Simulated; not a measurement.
Al (fcc (Cu type)), relaxed with PBEsol (plane waves, PAW): a = b = c = 4.0140 Å, α = β = γ = 90.00°.

```
Quantity              Result
--------------------  ------
B₀ by P(V) fit (GPa)    82.5
K_Hill (GPa)            82.5
G_Hill (GPa)            32.7
Θ_D (K)                  454
```

Task: The same phase is relaxed and computed with PBE in the same code. What are the cell and these values now?

Result: a = b = c = 4.040 Å, α = β = γ = 90.00°.

- B₀ by P(V) fit (GPa): 77.8
- K_Hill (GPa): 78.0
- G_Hill (GPa): 32.8
- Θ_D (K): 455

All cells were relaxed under the symmetry of their starts (and spin orders); stability against distortions was not tested throughout.

Potentials: the earlier of the program's two PAW sets. The files were generated under PBE; for other functionals the program regenerates the frozen cores, and for LDA and PBEsol the local potential too.

The program is a plane-wave DFT code.
